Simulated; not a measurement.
Question: Band gap from PBE minus that from r²SCAN (eV), each on its own relaxed cell (plane waves, PAW; no spin–orbit coupling, no Hubbard U), over 23 phases of the class «crystals with elements from indium on»: what sign and size do you expect?

Answer: Mean -0.39 eV, median -0.39 eV, mean absolute 0.39 eV; eight in ten lie between -0.58 and -0.11 eV, and 0 % are above zero.

Some cases that may be named, with their rank among the 23 from the lowest: ZnSnN2, R-3m (Zn on 3a, Sn on 3b, N on 6c) -0.74 eV (rank 1); BeSnN2, R-3m (Sn on 3b, Be on 3a, N on 6c) -0.58 eV (rank 2); La2O3, La2O3 or Ni2Al3 type -0.39 eV (rank 12); BaTiO3, cubic perovskite -0.39 eV (rank 13); InAs, zinc blende -0.08 eV (rank 22; PBE closes the gap, which counts as zero, so this is only the size of r²SCAN's gap and understates the shift of the bands); LaN, Pnma (La on 4c, N on 4c) -0.04 eV (rank 23).

The phases are those computed here (of each formula those with measured values and the lowest at some level), not a balanced benchmark, and neither functional is the truth. Pairs that end in unlike spin orders or unlike minima (c/a over 6 % apart, 30 % for weakly bound crystals), magnets with 4f shells, solids of gases and phases set aside for tests are left out.

Typed or built starts, not in the databases checked: ZnSnN2, R-3m (Zn on 3a, Sn on 3b, N on 6c); BeSnN2, R-3m (Sn on 3b, Be on 3a, N on 6c); LaN, Pnma (La on 4c, N on 4c). Not the usual ambient phase: BaTiO3, cubic perovskite. Unstable at this level: BaTiO3, cubic perovskite with r²SCAN. All cells were relaxed under the symmetry of their starts (and spin orders); stability against distortions was not tested throughout. Named crystals with no word on spin ran without spin polarisation. Spin–orbit coupling is left out wherever it is not named.

Potentials: the earlier of the program's two PAW sets.

The program is a plane-wave DFT code.
